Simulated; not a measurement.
B (α-B12), relaxed and computed with several functionals (plane waves, PAW).

| functional | a (Å) | c (Å) | V (Å³/atom) | gap (eV) |
|---|---|---|---|---|
| LDA | 4.841 | 12.393 | 6.99 | 1.37 |
| r²SCAN+D4 | ___ | ___ | ___ | ___ |
| r²SCAN | 4.898 | 12.513 | 7.22 | 1.60 |

Complete the blanks.


- r²SCAN+D4, a (Å): 4.884
- r²SCAN+D4, c (Å): 12.483
- r²SCAN+D4, V (Å³/atom): 7.16
- r²SCAN+D4, gap (eV): 1.58

All cells were relaxed under the symmetry of their starts (and spin orders); stability against distortions was not tested throughout.

Potentials: the earlier of the program's two PAW sets. The files were generated under PBE; for other functionals the program regenerates the frozen cores, and for LDA and PBEsol the local potential too.

The program is a plane-wave DFT code.
